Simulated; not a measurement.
### Question
Name crystals whose computed values (r²SCAN (plane waves, PAW)) fall in these windows: electron conductivity mass (mₑ) 0.85 to 1.2; G_Hill (GPa) 84 to 120; B₀ by P(V) fit (GPa) 190 to 260.

### Answer


```
crystal                electron conductivity mass (mₑ)  G_Hill (GPa)  B₀ by P(V) fit (GPa)
---------------------  -------------------------------  ------------  --------------------
NiO, nearly rock salt                              1.1           101                   217
TiO2, rutile                                      0.87           120                   226
```
Others may fit too.

Spin orders computed, not proven ground states: NiO, nearly rock salt antiferromagnetic. All cells were relaxed under the symmetry of their starts (and spin orders); stability against distortions was not tested throughout. Rows with no word on spin ran without spin polarisation. No Hubbard U is applied.

Potentials: the later of the program's two PAW sets.
